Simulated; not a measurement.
Relaxed bulk Ag₂PdO₂:

```
Ag Pd O
1.0
    -1.49863    2.27795    4.97306
     1.49863   -2.27795    4.97306
     1.49863    2.27795   -4.97306
Ag Pd O
2 1 2
Direct
  0.35946 0.35946 0.00000
  0.64054 0.64054 0.00000
  0.00000 0.00000 0.00000
  0.85923 0.35923 0.50000
  0.14077 0.64077 0.50000
```

Miller indices refer to the conventional cell of Immm (No. 71), a = 2.997 Å, b = 4.556 Å, c = 9.946 Å, α = 90.00°, β = 90.00°, γ = 90.00°.

Consider the (001) slab of 8 planes, 12.1 Å thick with 15 Å of vacuum as cut; outer planes AgO (top) and AgO (bottom), all atoms relaxed.

All numbers below come from an electronic-structure code, DFT PBE+D3(BJ), scalar-relativistic, plane waves, PAW. Cutoff 420 eV; k points 12×8×1 on the computed 14-atom cell (Γ-centred); Gaussian smearing, width 0.10 eV; no spin polarisation. A dipole correction removes the field between periodic images along c.

The slab isn't stoichiometric (Ag3PdO3), so its surface energy depends on the chemical potentials and isn't given. The work function read from the bulk's Fermi level differs by 0.35 eV, so the slab's middle doesn't match the bulk reference (too thin, or relaxed to another structure or magnetic state).

Q: Give the work function.

A: 5.45 eV.

Q: The top two planes lie 2.175 Å apart in the bulk. How does relaxation change this?

A: The spacing becomes 1.984 Å (-8.8 %), and the top plane rumples by 0.271 Å.

Spin polarisation was left out, and a magnetic state may lie lower.

Wall time of the runs, where recorded: PBE+D3(BJ) single point (2 runs, 5 to 14 atoms), 44 s to 2.2 min each on one thread; PBE+D3(BJ) cell relaxation (2 runs), 3.1 s to 5.6 min each on 1 to 4 threads; PBE+D3(BJ) relaxation (14 atoms), 16 min on one thread. They ran on Arm Neoverse V1 (where recorded). The times give a sense of scale, and aren't a controlled comparison. Some hosts were shared, and the program was a development build.
